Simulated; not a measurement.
The relaxed structure here is a generated cell of HfO2: the first start was made by placing the elements on the sites of a structure type, and the end was not matched to a known phase here, so it may be hypothetical. Known forms of HfO2 include space group No. 14, 29, 137, 225.

The end point of a relaxation of HfO2. All values below come from PBEsol (plane waves to 420 eV, PAW, scalar-relativistic).

```
CELL_PARAMETERS angstrom
      0.00000     3.47774     4.20240
      1.94839     0.00000     4.20240
      1.94839     3.47774     0.00000
ATOMIC_POSITIONS crystal
  O  0.67707 0.32293 0.67707
  O  0.32293 0.67707 0.32293
  O  0.57293 0.92707 0.57293
  O  0.92707 0.57293 0.92707
  Hf 0.00000 0.00000 0.00000
  Hf 0.25000 0.25000 0.25000
```

**Question.** Find the space group and the Wyckoff positions (tolerance 0.01 Å).

**Answer.** Space group Fddd, origin choice 1 (No. 70); a = 3.8968 Å, b = 6.9555 Å, c = 8.4048 Å, α = β = γ = 90.00°

```tsv
atom	site	symmetry	x	y	z
O	16f	.2.	0.0000	0.3229	0.0000
Hf	8a	222	0.0000	0.0000	0.0000
```

**Question.** Give the shortest distances between elements (the closest pairs, up to four, under 3.6 Å).

**Answer.** O–O 2.20 Å; Hf–O 2.25 Å; Hf–Hf 2.90 Å.

The volume per atom is 9.49 Å³. The band gap is zero (metallic) and the density of states at the Fermi level is about 0.096 states/eV/atom (0.05 eV Fermi–Dirac broadening, 15×15×15 k-mesh).

No spin polarisation in the result. No Hubbard U is applied.

The run could not lower the symmetry of its start; a shaken copy of this end point relaxes with PBEsol to Fm-3m (No. 225), 1.00 eV/atom lower.
